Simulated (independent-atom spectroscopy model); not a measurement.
**Simulated characterisation of Cu₃Pt**

Density 12.543 g/cm³ (from a cell in the Crystallography Open Database); formula mass 386 g/mol; mass fractions Cu 49.4 %, Pt 50.6 %.

**Neutron scattering length density.** Computed from tabulated neutron scattering lengths and cross sections; absorption goes as the wavelength, and magnetic scattering is left out.

Wavelength 1 Å.

- Scattering length density: 6.41 × 10⁻⁶ Å⁻²
- Critical q: 0.0180 Å⁻¹
- Absorption coefficient: 0.236 cm⁻¹
- Incoherent coefficient: 0.0349 cm⁻¹
- N × coherent cross section (no crystal structure): 0.667 cm⁻¹
- 1/e length, absorption and incoherent: 37.0 mm
- X-ray scattering length density at Cu Kα (rₑNΣf₁, Henke): 85.5 × 10⁻⁶ Å⁻²

**Ion backscattering.** Calculated for a thin film: kinematic factor at the mean atomic weight, Rutherford cross section in the laboratory frame with L'Ecuyer screening, area = atoms × cross section. Energy loss, isotope splitting and nuclear resonances are left out, resolution is ideal, and atoms about as light as the ion give no peak.

Conditions: 2 MeV ⁴He ions, scattering angle 170°.

| energy (keV) | assignment | relative intensity | kinematic factor | cross section (b/sr) |
| --- | --- | --- | --- | --- |
| 1557 | Cu | 41.7 | 0.7785 | 1.09 |
| 1844 | Pt | 100.0 | 0.9218 | 7.87 |
